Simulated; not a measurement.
TeMo (CsCl type), relaxed with PBEsol (plane waves, PAW): a = b = c = 3.295 Å, α = β = γ = 90.00°.

- ΔH_f (eV/atom): 0.25
- B₀ by P(V) fit (GPa): 174

### Question
The same phase is relaxed and computed with PBE in the same code. What are the cell and these values now?

### Answer
a = 3.3352 Å, b = 3.3352 Å, c = 3.3352 Å, α = 90.00°, β = 90.00°, γ = 90.00°.

- ΔH_f (eV/atom) = 0.35
- B₀ by P(V) fit (GPa) = 155

Typed or built starts, not in the databases checked: TeMo, CsCl type. All cells were relaxed under the symmetry of their starts (and spin orders); stability against distortions was not tested throughout. Rows with no word on spin ran without spin polarisation. Spin–orbit coupling is left out wherever it is not named.

Potentials: the earlier of the program's two PAW sets. The files were generated under PBE; for other functionals the program regenerates the frozen cores, and for LDA and PBEsol the local potential too.

The program is a plane-wave DFT code.

Formation energies count from the lowest solids of the elements computed at the same level, not from gases.
